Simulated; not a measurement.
KF:
```yaml
crystal:
  lattice:
    - [3.17648, 0.00000, 0.00000]
    - [0.00000, 3.17648, 0.00000]
    - [0.00000, 0.00000, 3.17648]
  atoms:
    - { symbol: K, position: [0.00000, 0.00000, 0.00000] }
    - { symbol: F, position: [0.50000, 0.50000, 0.50000] }
```

Relaxed with PBEsol.

Problem. Give the optical modes at the zone centre with their infrared activity from DFPT, the unnamed program at the PBEsol level (PAW).

Solution. Transverse frequencies, without the LO–TO term; a row sums one degenerate level.

```
ω (cm⁻¹)  degeneracy  IR ((D/Å)²/amu)  activity  symmetry
--------  ----------  ---------------  --------  --------
146                3             7.56        IR       T1u
```

Problem. How high does the top mode go among those that the LO–TO term moves?

Solution. 311 cm⁻¹ for q along x.

Space group Pm-3m (CsCl type). The workflow started from a Materials Project entry (that database holds measured and hypothetical structures alike); the Crystallography Open Database copy checked does not list it. It is not the phase usual at ambient conditions (space group No. 225). Symmetry was held in the PBEsol relaxation; phonons on a q-mesh show no instability.

Potentials: the later of the program's two PAW sets.
